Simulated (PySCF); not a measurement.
# C2H6AlF (SMILES [CH3][Al]([CH3])[F]): values from several kinds of calculation

| quantity | value | level | conditions |
|---|---|---|---|
| dipole moment | 1.94 D | CAM-B3LYP/def2-TZVP, PySCF | [1] |
| dipole moment | 2.00 D | M06-2X/def2-TZVP, PySCF | [2] |
| dipole moment | 1.89 D | PBE/def2-TZVP, PySCF | [2] |
| dipole moment | 1.89 D | PBE/def2-TZVP, PySCF | [1] |
| highest occupied level | -9.33 eV | CAM-B3LYP/def2-TZVP, PySCF | [1] |
| highest occupied level | -9.14 eV | M06-2X/def2-TZVP, PySCF | [2] |
| highest occupied level | -6.64 eV | PBE/def2-TZVP, PySCF | [2] |
| highest occupied level | -6.64 eV | PBE/def2-TZVP, PySCF | [1] |
| mean static polarisability | 48.1 bohr³ | CAM-B3LYP/def2-TZVP, PySCF | [1] |
| mean static polarisability | 47.7 bohr³ | M06-2X/def2-TZVP, PySCF | [2] |
| mean static polarisability | 50.8 bohr³ | PBE/def2-TZVP, PySCF | [2] |
| mean static polarisability | 51.0 bohr³ | PBE/def2-TZVP, PySCF | [1] |
| orbital gap | 9.88 eV | CAM-B3LYP/def2-TZVP, PySCF | [1] |
| orbital gap | 9.24 eV | M06-2X/def2-TZVP, PySCF | [2] |
| orbital gap | 5.53 eV | PBE/def2-TZVP, PySCF | [1] |
| orbital gap | 5.54 eV | PBE/def2-TZVP, PySCF | [2] |

[1] gas phase, geometry B3LYP-D3(BJ)/def2-SVP. [2] gas phase, geometry PBE0-D3(BJ)/def2-SVP.

Read each number with its level of theory.
